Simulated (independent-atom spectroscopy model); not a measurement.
**CaY₂S₄: electron backscattering and penetration**

Material: CaY₂S₄, density 3.454 g/cm³ (from a DFT-relaxed cell). Monte Carlo simulation with 6000 electron tracks, free-atom Dirac elastic cross sections and the Joy-Luo stopping power; no straggling, secondaries or channelling.

Beam tilt 45° from the normal.

| beam (keV) | backscatter coefficient | mean exit energy / beam energy | depth holding 99 % of tracks (nm) | median deposition depth (nm) | radius holding 90 % of exits (nm) |
| --- | --- | --- | --- | --- | --- |
| 15 | 0.40 | 0.73 | 1500 | 430 | 900 |
| 30 | 0.39 | 0.73 | 4700 | 1400 | 3000 |
| 50 | 0.40 | 0.74 | 12000 | 3300 | 7100 |

Run: 3.4 s of CPU time on 1 thread of Intel(R) Xeon(R) Processor @ 2.60GHz (shared host), peak memory 0.87 GiB.
